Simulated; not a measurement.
Crystals of one structure type (rock salt), relaxed and computed with DFT-r²SCAN with PAW potentials.

```
crystal  a (Å)  gap (eV)  ΔH_f (eV/atom)  spin order, net moment (μB/atom)
-------  -----  --------  --------------  --------------------------------
VN       4.104      none           -1.14           ferromagnetic; net 0.17
YN       4.896      0.58           -1.97                not spin-polarised
ZrN        [?]       [?]             [?]                not spin-polarised
LaN      5.305      0.20           -1.51                not spin-polarised
```

### Question
Fill in the missing entries.

### Answer

- ZrN, a (Å): 4.586
- ZrN, gap (eV): none
- ZrN, ΔH_f (eV/atom): -1.93

Spin orders computed, not proven ground states: VN, rock salt ferromagnetic. Built on a structure type that need not be the filed one of that space group: LaN, rock salt. Standing as an ambient phase not checked: LaN, rock salt. All cells were relaxed under the symmetry of their starts (and spin orders); stability against distortions was not tested throughout. Named crystals with no word on spin ran without spin polarisation. Spin–orbit coupling is left out wherever it is not named.

Potentials: the earlier of the program's two PAW sets. The files were generated under PBE; for other functionals the program regenerates the frozen cores, and for LDA and PBEsol the local potential too.

Formation energies count from the lowest solids of the elements computed at the same level, not from gases.
